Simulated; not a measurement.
With DFT-PBE with PAW potentials, Na₂PdC₂ in the trigonal phase (P-3m1; Na on 2d, Pd on 1a, C on 2c) relaxes to a = 4.516 Å, c = 5.261 Å. Its formation energy from the elements is 0.024 eV/atom, with no fitted shifts.

The Kohn–Sham gap is 0.84 eV (indirect). The valence maximum lies at A and the conduction minimum at L (3 equivalent valleys). The electron mass is 0.14, 0.21, 0.78 mₑ (principal values).

The bulk modulus is 31.2 GPa.

The workflow started from a Materials Project entry (that database holds measured and hypothetical structures alike); the Crystallography Open Database copy checked does not list it. Whether it is the stable phase at ambient conditions was not checked. The cell was relaxed with PBE under the symmetry of its start; whether a distortion lowers the energy is not shown. The run is not spin-polarised. The references are the lowest solids computed at this level, not always the standard phases. Spin–orbit coupling is left out wherever it is not named.

Potentials: the later of the program's two PAW sets.
